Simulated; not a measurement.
Input file for the unnamed code:

Unnamed-code input:
```yaml
crystal:
  lattice:
    - [3.7954960674, 0.0, 0.0]
    - [-1.8977480337, 3.2869960143, 0.0]
    - [0.0, 0.0, 7.5029073284]
  atoms:
    - { symbol: N, position: [0.3333333333, 0.6666666667, 0.323447369] }
    - { symbol: N, position: [0.6666666667, 0.3333333333, 0.676552631] }
    - { symbol: N, position: [0.6666666667, 0.3333333333, 0.823447369] }
    - { symbol: N, position: [0.3333333333, 0.6666666667, 0.176552631] }
kpoints:
  mp_grid: { grid: [8, 8, 4] }
hamiltonian:
  xc: pbe
  dispersion: d3bj
  pseudopotentials: { kind: paw }
scf:
  occupations: { method: fixed }
elastic: { mode: relaxed_ion, stencil: two_point, amplitude: 0.005, f_tol: 0.0005 }
```

Output (shortened):

```
Pseudopotentials: kind: paw
Pseudopotential: N, paw, valence charge 5
Functional definition: PBE
Crystal: 4 atoms, lattice volume = 93.605 Å³
Basis set: ecut = 420 eV, 1813 PW (Γ), exchange–correlation on 54×54×108 points (8 copies of the dense FFT grid, shifted against one another)
Bands: 14, of which v1, the nominal top of the filled ones, is band 10 counted from 1 (9 counted from 0)
Symmetry: 24 space group operations
Space group: P63/mmc (ITA 194), of the structure as read, at distance tolerance 4.5e-5 Å
k-points: 30 of 256
Initial wavefunctions: pseudopotential atomic-orbital guess
Eigensolver: davidson
Functional: x = pbe(κ = 0.804, μ = 0.2195149727645171), c = pbe(β = 0.06672455060314922)
all-band conjugate gradients solve this SCF's bands
SCF 1 converged in 9 iterations: F = -1536.257672 eV  dr2 = 2.88e-15
Crystal: 4 atoms, lattice volume = 93.137 Å³
Basis set: ecut = 420 eV, 1809 PW (Γ), exchange–correlation on 54×54×108 points (8 copies of the dense FFT grid, shifted against one another)
Symmetry: 8 space group operations
k-points: 63 of 256
Initial density: handed on by an earlier stage of this run
Initial wavefunctions: pseudopotential atomic-orbital guess (no wavefunctions were taken with the density)
SCF 2 converged in 9 iterations: F = -1536.257660 eV  dr2 = 1.64e-14
relax step   1: F+E_penalty+E_count = -1536.25765982 eV  Δ(F+E_penalty+E_count) = +0.000e0 eV  max|allowed force component| = 1.371e-3 eV/Å  Δτ_max = 0.0000 Å  (9 SCF iters, accepted)
density extrapolation: transplant  |δρ|_rms = 7.305e-2 e/Å³  SAD shift = 4.539e-3 e/Å³
Crystal: 4 atoms, lattice volume = 93.137 Å³
Initial wavefunctions: those handed on with the density
SCF 3 converged in 8 iterations: F = -1536.257663 eV  dr2 = 8.39e-15
relax step   2: F+E_penalty+E_count = -1536.25766304 eV  Δ(F+E_penalty+E_count) = -3.216e-6 eV  max|allowed force component| = 1.103e-4 eV/Å  Δτ_max = 0.0045 Å  (8 SCF iters, accepted)
Crystal: 4 atoms, lattice volume = 93.137 Å³
SCF 4 converged in 9 iterations: F = -1536.257663 eV  dr2 = 5.78e-14
Crystal: 4 atoms, lattice volume = 94.073 Å³
Basis set: ecut = 420 eV, 1821 PW (Γ), exchange–correlation on 54×54×108 points (8 copies of the dense FFT grid, shifted against one another)
SCF 5 converged in 9 iterations: F = -1536.257544 eV  dr2 = 1.87e-14
relax step   1: F+E_penalty+E_count = -1536.25754398 eV  Δ(F+E_penalty+E_count) = +0.000e0 eV  max|allowed force component| = 7.633e-4 eV/Å  Δτ_max = 0.0000 Å  (9 SCF iters, accepted)
density extrapolation: transplant  |δρ|_rms = 7.268e-2 e/Å³  SAD shift = 3.594e-3 e/Å³
Crystal: 4 atoms, lattice volume = 94.073 Å³
SCF 6 converged in 8 iterations: F = -1536.257547 eV  dr2 = 4.99e-15
relax step   2: F+E_penalty+E_count = -1536.25754724 eV  Δ(F+E_penalty+E_count) = -3.256e-6 eV  max|allowed force component| = 3.433e-5 eV/Å  Δτ_max = 0.0036 Å  (8 SCF iters, accepted)
Crystal: 4 atoms, lattice volume = 94.073 Å³
SCF 7 converged in 9 iterations: F = -1536.257547 eV  dr2 = 6.91e-14
Crystal: 4 atoms, lattice volume = 93.137 Å³
SCF 8 converged in 9 iterations: F = -1536.253197 eV  dr2 = 1.91e-14
relax step   1: F+E_penalty+E_count = -1536.25319666 eV  Δ(F+E_penalty+E_count) = +0.000e0 eV  max|allowed force component| = 7.878e-1 eV/Å  Δτ_max = 0.0000 Å  (9 SCF iters, accepted)
density extrapolation: transplant  |δρ|_rms = 7.392e-2 e/Å³  SAD shift = 3.284e-3 e/Å³
Crystal: 4 atoms, lattice volume = 93.137 Å³
SCF 9 converged in 8 iterations: F = -1536.257464 eV  dr2 = 3.05e-14
relax step   2: F+E_penalty+E_count = -1536.25746355 eV  Δ(F+E_penalty+E_count) = -4.267e-3 eV  max|allowed force component| = 6.734e-2 eV/Å  Δτ_max = 0.0030 Å  (8 SCF iters, accepted)
density extrapolation: transplant  |δρ|_rms = 7.298e-2 e/Å³  SAD shift = 2.585e-4 e/Å³
Crystal: 4 atoms, lattice volume = 93.137 Å³
SCF 10 converged in 7 iterations: F = -1536.257496 eV  dr2 = 8.20e-15
relax step   3: F+E_penalty+E_count = -1536.25749586 eV  Δ(F+E_penalty+E_count) = -3.230e-5 eV  max|allowed force component| = 1.312e-3 eV/Å  Δτ_max = 0.0002 Å  (7 SCF iters, accepted)
density extrapolation: transplant  |δρ|_rms = 7.306e-2 e/Å³  SAD shift = 5.242e-6 e/Å³
Crystal: 4 atoms, lattice volume = 93.137 Å³
SCF 11 converged in 6 iterations: F = -1536.257496 eV  dr2 = 2.94e-15
relax step   4: F+E_penalty+E_count = -1536.25749587 eV  Δ(F+E_penalty+E_count) = -1.223e-8 eV  max|allowed force component| = 2.923e-5 eV/Å  Δτ_max = 0.0000 Å  (6 SCF iters, accepted)
Crystal: 4 atoms, lattice volume = 93.137 Å³
SCF 12 converged in 9 iterations: F = -1536.257496 eV  dr2 = 5.77e-14
Crystal: 4 atoms, lattice volume = 94.073 Å³
Basis set: ecut = 420 eV, 1837 PW (Γ), exchange–correlation on 54×54×108 points (8 copies of the dense FFT grid, shifted against one another)
SCF 13 converged in 9 iterations: F = -1536.253406 eV  dr2 = 2.30e-14
relax step   1: F+E_penalty+E_count = -1536.25340581 eV  Δ(F+E_penalty+E_count) = +0.000e0 eV  max|allowed force component| = 7.583e-1 eV/Å  Δτ_max = 0.0000 Å  (9 SCF iters, accepted)
density extrapolation: transplant  |δρ|_rms = 7.184e-2 e/Å³  SAD shift = 2.947e-3 e/Å³
Crystal: 4 atoms, lattice volume = 94.073 Å³
SCF 14 converged in 8 iterations: F = -1536.257601 eV  dr2 = 2.27e-14
relax step   2: F+E_penalty+E_count = -1536.25760140 eV  Δ(F+E_penalty+E_count) = -4.196e-3 eV  max|allowed force component| = 1.514e-2 eV/Å  Δτ_max = 0.0027 Å  (8 SCF iters, accepted)
density extrapolation: transplant  |δρ|_rms = 7.266e-2 e/Å³  SAD shift = 6.005e-5 e/Å³
Crystal: 4 atoms, lattice volume = 94.073 Å³
SCF 15 converged in 6 iterations: F = -1536.257603 eV  dr2 = 3.10e-14
relax step   3: F+E_penalty+E_count = -1536.25760303 eV  Δ(F+E_penalty+E_count) = -1.629e-6 eV  max|allowed force component| = 2.996e-4 eV/Å  Δτ_max = 0.0001 Å  (6 SCF iters, accepted)
Crystal: 4 atoms, lattice volume = 94.073 Å³
SCF 16 converged in 9 iterations: F = -1536.257603 eV  dr2 = 5.50e-14
Crystal: 4 atoms, lattice volume = 93.604 Å³
Symmetry: 4 space group operations
k-points: 78 of 256
SCF 17 converged in 10 iterations: F = -1536.257612 eV  dr2 = 1.46e-14
relax step   1: F+E_penalty+E_count = -1536.25761246 eV  Δ(F+E_penalty+E_count) = +0.000e0 eV  max|allowed force component| = 1.305e-3 eV/Å  Δτ_max = 0.0000 Å  (10 SCF iters, accepted)
density extrapolation: transplant  |δρ|_rms = 7.287e-2 e/Å³  SAD shift = 1.113e-2 e/Å³
Crystal: 4 atoms, lattice volume = 93.604 Å³
SCF 18 converged in 10 iterations: F = -1536.257607 eV  dr2 = 1.39e-14
relax step   2: F+E_penalty+E_count = -1536.25760701 eV  Δ(F+E_penalty+E_count) = +5.448e-6 eV  max|allowed force component| = 4.298e-2 eV/Å  Δτ_max = 0.0131 Å  (10 SCF iters, rejected (line search))
density extrapolation: transplant  |δρ|_rms = 7.282e-2 e/Å³  SAD shift = 7.183e-3 e/Å³
Crystal: 4 atoms, lattice volume = 93.604 Å³
SCF 19 converged in 9 iterations: F = -1536.257629 eV  dr2 = 7.87e-14
relax step   3: F+E_penalty+E_count = -1536.25762885 eV  Δ(F+E_penalty+E_count) = -1.640e-5 eV  max|allowed force component| = 4.901e-4 eV/Å  Δτ_max = 0.0046 Å  (9 SCF iters, accepted)
Crystal: 4 atoms, lattice volume = 93.604 Å³
SCF 20 converged in 8 iterations: F = -1536.257629 eV  dr2 = 6.84e-14
Crystal: 4 atoms, lattice volume = 93.604 Å³
SCF 21 converged in 10 iterations: F = -1536.257612 eV  dr2 = 1.59e-14
relax step   1: F+E_penalty+E_count = -1536.25761246 eV  Δ(F+E_penalty+E_count) = +0.000e0 eV  max|allowed force component| = 1.305e-3 eV/Å  Δτ_max = 0.0000 Å  (10 SCF iters, accepted)
density extrapolation: transplant  |δρ|_rms = 7.287e-2 e/Å³  SAD shift = 6.261e-3 e/Å³
Crystal: 4 atoms, lattice volume = 93.604 Å³
SCF 22 converged in 9 iterations: F = -1536.257630 eV  dr2 = 9.37e-14
relax step   2: F+E_penalty+E_count = -1536.25763004 eV  Δ(F+E_penalty+E_count) = -1.759e-5 eV  max|allowed force component| = 1.419e-2 eV/Å  Δτ_max = 0.0075 Å  (9 SCF iters, accepted)
density extrapolation: transplant  |δρ|_rms = 7.285e-2 e/Å³  SAD shift = 2.849e-3 e/Å³
Crystal: 4 atoms, lattice volume = 93.604 Å³
SCF 23 converged in 10 iterations: F = -1536.257555 eV  dr2 = 5.42e-15
relax step   3: F+E_penalty+E_count = -1536.25755488 eV  Δ(F+E_penalty+E_count) = +7.517e-5 eV  max|allowed force component| = 1.014e-1 eV/Å  Δτ_max = 0.0035 Å  (10 SCF iters, rejected (line search))
density extrapolation: transplant  |δρ|_rms = 7.298e-2 e/Å³  SAD shift = 2.777e-3 e/Å³
Crystal: 4 atoms, lattice volume = 93.604 Å³
SCF 24 converged in 10 iterations: F = -1536.257631 eV  dr2 = 6.03e-15
relax step   4: F+E_penalty+E_count = -1536.25763147 eV  Δ(F+E_penalty+E_count) = -1.432e-6 eV  max|allowed force component| = 3.225e-4 eV/Å  Δτ_max = 0.0001 Å  (10 SCF iters, accepted)
Crystal: 4 atoms, lattice volume = 93.604 Å³
SCF 25 converged in 9 iterations: F = -1536.257631 eV  dr2 = 8.08e-14
SCF converged after 9 iterations
Free energy (F): -1536.257672 eV
Harris-Foulkes:  -1536.257672 eV  (|F-HF|=0.00e0)
Internal energy: -1536.257672 eV  (E = F + TS)
E sigma→0 (E₀):  -1536.257672 eV
Fermi energy:    -5.606677 eV
--- Per-component energies (eV) ---
  E_band       = -214.872365
  E_kinetic    = 501.443557
  E_local      = -1511.986553  (includes V_loc(G=0)·N_el)
  E_nonlocal   = 192.009884
  E_hartree    = 486.054413
  E_xc         = -230.369486
  E_vxc        = -291.368088  (∫ρ·V_xc dr)
  E_paw        = -509.330529  (= ΣΔE_a)
  E_vpaw       = -77.080330  (= ΣTr[D̂ρ^β])
  E_aug_tail   = 0.000339  (compensation charges beyond the density's cutoff)
  E_ewald      = -463.872293
  E_disp       = -0.207004  (pairwise vdW)
  E_smearing   =  0.000000  (= −TS)
  E_closure    = 0.000000  (closes the sum)
  Σ components = -1536.257672   (vs F -1536.257672, Δ=0.00e0)
--- Forces (eV/Å), atoms counted from 1 ---
  atom   1  N      0.00000000     0.00000000    -0.00026422
  atom   2  N      0.00000000     0.00000000     0.00026422
  atom   3  N      0.00000000     0.00000000    -0.00026422
  atom   4  N      0.00000000     0.00000000     0.00026422
  max |Σ_I F_I| component: 2.89e-19 eV/Å
--- Stress (GPa, compression-positive) ---
       -0.006011       0.000000       0.000000
        0.000000      -0.006011       0.000000
        0.000000       0.000000      -0.003062
  P = ⅓ Tr σ = -0.0050 GPa (-0.050 kbar)
  The stress holds the Pulay correction. Without it, at fixed plane waves, as pw.x and ABINIT print it: P = -0.3767 GPa
  The stress includes an estimate of the error left by incomplete SCF convergence (largest component 0.0000 GPa).
--- Band table (eV; the first three rows and the last of 30) ---
  k-point 0: bands = ["-23.9253", "-23.9050", "-9.7022", "-8.9846", "-7.1008", "-7.1008", "-7.0436", "-7.0436", "-6.6857", "-5.6102", "2.5654", "2.5654", "2.8703", "2.8703"]
  k-point 1: bands = ["-23.9223", "-23.9081", "-9.6198", "-9.1230", "-7.0927", "-7.0927", "-7.0521", "-7.0521", "-6.4982", "-5.7481", "2.6083", "2.6083", "2.8239", "2.8239"]
  k-point 2: bands = ["-23.9153", "-23.9153", "-9.3969", "-9.3969", "-7.0725", "-7.0725", "-7.0725", "-7.0725", "-6.1004", "-6.1004", "2.7146", "2.7146", "2.7146", "2.7146"]
  k-point 29: bands = ["-23.8711", "-23.8711", "-9.1973", "-9.1973", "-7.5008", "-7.5008", "-7.3581", "-7.3581", "-5.8722", "-5.8722", "1.9980", "1.9980", "2.2555", "2.2555"]
  band table: 14 of 14 bands, residual norms ≤ 1.0e-3 eV
--- Elastic constants: 3 strain directions × 2 members + reference (group order 24) ---
  dense FFT box of the reference and of every strained cell: 27×27×54
  strains applied: 11, 33, 23; error gains …
  pairwise dispersion correction: d3bj (s6 = 1.0, s8 = 0.7875, a1 = 0.4289, a2_bohr = 4.4407), with the weights of each atom's references fixed at the …
  C = ∂σ_k/∂η_j (tension-positive GPa; Voigt order 11 22 33 23 13 12):
         3.616      1.905      1.750      0.000      0.000      0.000
         1.905      3.616      1.750      0.000      0.000      0.000
         1.703      1.703      5.378      0.000      0.000      0.000
         0.000      0.000      0.000     -1.720      0.000      0.000
         0.000      0.000      0.000      0.000     -1.720      0.000
         0.000      0.000      0.000      0.000      0.000      0.855
  reference stress σ⁰ (GPa):      0.006      0.006      0.003      0.000      0.000      0.000
  moduli (Voigt/Reuss/Hill, GPa): K = 2.59/2.53/2.56   G = -0.03/2.73/1.35   E = 3.44   ν = 0.276
  mechanically stable: NO (min eigenvalue of sym C = -1.72 GPa)
  strain η (Voigt 11):  stress-route row diagonal C_11 = 3.62 GPa, energy-path curvature d²(F+E_count+ΔE)/dδ²/Ω₀ = 3.59 GPa
         δ    σ_11 (GPa)             F (eV)   n_scf  n_hpsi   n_pw
    -5.000e-3      -0.0137       -1536.2576630       9   17077   1834   relax 2 steps, max|allowed force component| 1.10e-4 eV/Å
     5.000e-3       0.0224       -1536.2575472       9   17034   1852   relax 2 steps, max|allowed force component| 3.43e-5 eV/Å
  strain η (Voigt 33):  stress-route row diagonal C_33 = 5.38 GPa, energy-path curvature d²(F+E_count+ΔE)/dδ²/Ω₀ = 5.13 GPa
         δ    σ_33 (GPa)             F (eV)   n_scf  n_hpsi   n_pw
    -5.000e-3      -0.0255       -1536.2574959       9    7950   1831   relax 4 steps, max|allowed force component| 2.92e-5 eV/Å
     5.000e-3       0.0283       -1536.2576030       9    7922   1862   relax 3 steps, max|allowed force component| 3.00e-4 eV/Å
  strain η (Voigt 23):  stress-route row diagonal C_44 = -1.72 GPa, energy-path curvature d²(F+E_count+ΔE)/dδ²/Ω₀ = -1.52 GPa
         δ    σ_23 (GPa)             F (eV)   n_scf  n_hpsi   n_pw
    -5.000e-3       0.0082       -1536.2576289       8   22272   1842   relax 3 steps, max|allowed force component| 4.90e-4 eV/Å
     5.000e-3      -0.0090       -1536.2576315       9   21071   1842   relax 4 steps, max|allowed force component| 3.23e-4 eV/Å
```

Cost: very roughly 2.0 core-minutes on shared cores.

Space group P6_3/mmc. The workflow started from a Materials Project entry (that database holds measured and hypothetical structures alike); the Crystallography Open Database copy checked does not list it. It is not the usual solid phase (space group No. 205). Symmetry was held in the PBE+D3(BJ) relaxation. At this level the phase is mechanically unstable. The substance is a gas or liquid at ambient conditions.

Potentials: the later of the program's two PAW sets.

The unnamed code is a plane-wave DFT program.
